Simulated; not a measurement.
InAgSe$_{2}$ (chalcopyrite)

```cif
data_Ag4In4Se8
_chemical_formula_sum 'Ag4 In4 Se8'
_space_group_name_H-M_alt 'I-42d'
_space_group_IT_number 122
_space_group_name_Hall 'I -4 2bw'
_cell_length_a 6.06053
_cell_length_b 6.06053
_cell_length_c 11.88599
_cell_angle_alpha 90.000
_cell_angle_beta 90.000
_cell_angle_gamma 90.000
loop_
_atom_site_label
_atom_site_type_symbol
_atom_site_symmetry_multiplicity
_atom_site_Wyckoff_symbol
_atom_site_fract_x
_atom_site_fract_y
_atom_site_fract_z
_atom_site_occupancy
Ag1 Ag 4 a 0.00000 0.00000 0.00000 1
In1 In 4 b 0.00000 0.00000 0.50000 1
Se1 Se 8 d 0.25000 0.25031 0.37500 1
```
(The calculation used a cell of 8 atoms; values per cell refer to that cell.)

This relaxed cell (volume V₀) is scaled evenly in all directions, its shape held. The atoms relax within the cell's symmetry.

These are PBEsol (plane waves to 420 eV, PAW, scalar-relativistic) values and carry that method's errors. k mesh 8×8×8 (Γ-centred), Fermi-Dirac smearing 0.05 eV. Energies are smeared free energies. Stress and pressure are positive under compression. With the shape held, the modulus is that of even scaling; a crystal free to change shape is softer. InAgSe2 was relaxed with its symmetry unable to fall. Relaxed InAgSe2 has the space group of a phase filed in the COD or a table of measured cells, and wasn't matched to it further. ΔE is measured from the relaxed starting cell.

```tsv
V (Å³/cell)	ΔE (eV/atom)	P (GPa)
183.36	0.1667	14.5
192.09	0.0855	9.5
200.82	0.0348	5.6
209.56	0.0080	2.4
218.29	0.0000	0.0
227.02	0.0068	-1.9
235.75	0.0253	-3.4
244.48	0.0528	-4.6
253.21	0.0873	-5.5
```

Derived quantities:

* **Pressure at the smallest volume**: 14.5 GPa
* **Energy cost of the largest compression**: 166.7 meV/atom
* **Energy cost of the largest expansion**: 87.3 meV/atom
* **Bulk modulus at fixed cell shape B₀ (third-order Birch-Murnaghan fit)**: 53.9 GPa
* **Pressure derivative B₀′ (fit)**: 5.0
* **Equilibrium volume of the fit**: 27.29 Å³/atom
* **Pressure for 5 % compression (fit)**: 3.1 GPa

(A scan under strain: stresses follow from slopes of the energy per volume, elastic moduli from its curvatures.)
